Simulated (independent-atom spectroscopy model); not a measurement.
# LuH₂ClO₂: electron backscattering and penetration

Material: LuH₂ClO₂, density 5.903 g/cm³ (from a cell in the Crystallography Open Database). Monte Carlo simulation with 6000 electron tracks, free-atom Dirac elastic cross sections and the Joy-Luo stopping power; no straggling, secondaries or channelling.

Beam tilt 0° from the normal.

```tsv
beam (keV)	backscatter coefficient	mean exit energy / beam energy	depth holding 99 % of tracks (nm)	median deposition depth (nm)	radius holding 90 % of exits (nm)
3	0.35	0.71	91	27	42
7	0.36	0.72	310	92	160
50	0.40	0.74	7100	2100	3700
```

Run: 1.5 s of CPU time on 1 thread of Intel(R) Xeon(R) Processor @ 2.60GHz (shared host), peak memory 0.87 GiB.
